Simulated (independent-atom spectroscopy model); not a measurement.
Simulated ion backscattering from a thin film (Rutherford cross sections with L'Ecuyer screening, mean atomic weights, no energy loss or resonances); ideal resolution, and atoms about as light as the ion give no peak. Conditions: 3 MeV ⁷Li ions, scattering angle 120°.

Question: Which composition gives this spectrum?

| energy (keV) | relative intensity |
| --- | --- |
| 722 | 4.7 |
| 931 | 12.8 |
| 2095 | 100.0 |

In this model the signal per atom, relative to the largest, is 0.0699 for the peak at 722, 0.0958 for the peak at 931, 1.00 for the peak at 2095.

A. Co₂OF₃
B. Co₆OF₁₁
C. Co₃OF₅
D. Co₃O₂F₄

Answer: D. Assignments: 722 O, 931 F, 2095 Co. Intensity over signal per atom gives O 4.7/0.0699 ≈ 67, F 12.8/0.0958 ≈ 130, Co 100.0/1.00 ≈ 100, in the ratio 2 : 4 : 3.
